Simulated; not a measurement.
With DFT-PBEsol with PAW potentials, Sb in the diamond structure (Fd-3m) relaxes to a = 6.874 Å. Sb has 4 nearest neighbours from 2.98 Å (tetrahedral).

Electronic character: metallic (no gap). Gap from PBEsol with spin–orbit coupling: none (metallic).

The bulk modulus is 34.8 GPa. The relaxed-ion elastic constants in GPa are C11 = 27.8, C12 = 38.1, C44 = -20.5. The highest mode at Γ lies at 129 cm⁻¹.

The start of the workflow was typed in or built on a structure type; neither database checked (COD, Materials Project) lists it. It is not the phase usual at ambient conditions (space group No. 166). The PBEsol relaxation kept the symmetry of its start. At this level the phase is mechanically unstable. As this level gives no gap, shear constants depend on the k-mesh and smearing (Fermi–Dirac, 0.1 eV here). As this level gives no gap, phonon frequencies hold no LO–TO term and depend on the k-mesh and smearing (Fermi–Dirac, 0.1 eV here). Scalar-relativistic: spin–orbit coupling is off unless named, which matters more the heavier the elements.

Potentials: the earlier of the program's two PAW sets. The files were generated under PBE; for other functionals the program regenerates the frozen cores, and for LDA and PBEsol the local potential too.
